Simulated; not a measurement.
SiC in space group P6_3mc (No. 186; Pearson symbol hP16) under volume change, PBEsol in a plane-wave PAW code, shape and atoms relaxed at each volume.

| V (Å³/atom) | E − E(relaxed) (meV/atom) | P (GPa) | gap on the k-mesh (eV) |
|---|---|---|---|
| 9.405 | 67.5 | 25.09 | 1.62 |
| 9.715 | 28.5 | 15.47 | 1.63 |
| 10.025 | ? | ? | ? |
| 10.336 | 0.0 | 0.00 | 1.66 |
| 10.646 | ? | ? | ? |
| 10.956 | 23.4 | -11.54 | 1.68 |
| 11.266 | 50.3 | -16.15 | 1.69 |

### Question
Complete the blanks.

### Answer

- 10.646, E − E(relaxed) (meV/atom): 6.1
- 10.646, P (GPa): -6.19
- 10.646, gap on the k-mesh (eV): 1.67
- 10.025, E − E(relaxed) (meV/atom): 6.8
- 10.025, P (GPa): 7.17
- 10.025, gap on the k-mesh (eV): 1.65

### Question
What does a third-order Birch–Murnaghan fit give for V₀, B₀ and B′?

### Answer
V₀ = 10.34 Å³/atom, B₀ = 222 GPa, B′ = 3.9.

### Question
How does the gap respond to pressure near equilibrium?

### Answer
dE_g/d ln V ≈ 0.4 eV, so dE_g/dP = −(dE_g/d ln V)/B₀ ≈ -1.7 meV/GPa (for the gap sampled on this mesh).

The workflow started from an entry of the Crystallography Open Database (COD). Its sites differ from those of the usual phase in this space group: another stacking or structure type. The PBEsol relaxation kept the symmetry of its start; its stability against distortions is not shown here.

Potentials: the later of the program's two PAW sets.
